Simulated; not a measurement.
Relaxed Si (space group P6_3/mmc):

```
CELL_PARAMETERS angstrom
      3.83218     0.00000     0.00000
     -1.91609     3.31877     0.00000
      0.00000     0.00000     6.34196
ATOMIC_POSITIONS crystal
  Si 0.33333 0.66667 0.06308
  Si 0.66667 0.33333 0.93692
  Si 0.66667 0.33333 0.56308
  Si 0.33333 0.66667 0.43692
```

These are r2SCAN (plane waves to 500 eV, PAW, scalar-relativistic) values and carry that method's errors. k mesh 8×8×4 (Γ-centred), Fermi-Dirac smearing 0.05 eV. Si was relaxed with its symmetry unable to fall. This structure of Si comes from the Materials Project and wasn't matched to a measured cell, so whether it has been observed is unchecked; the measured ambient cells at hand have space group No. 227.

One atom of the cell was then moved (with its periodic images), all else fixed, and the forces (eV/Å) came out as:

```tsv
atom	Fx	Fy	Fz
Si1	0.000	0.000	0.282
Si2	0.000	0.000	-0.677
Si3	0.000	0.000	0.321
Si4	0.000	0.000	0.075
```

Which atom was moved, and by which vector (Å)?

Si2, by (0.00, 0.00, 0.05), 0.05 Å in all.

(For displaced atoms, the force is minus the slope of the energy, and its curvature is a force constant, which sets phonon frequencies.)
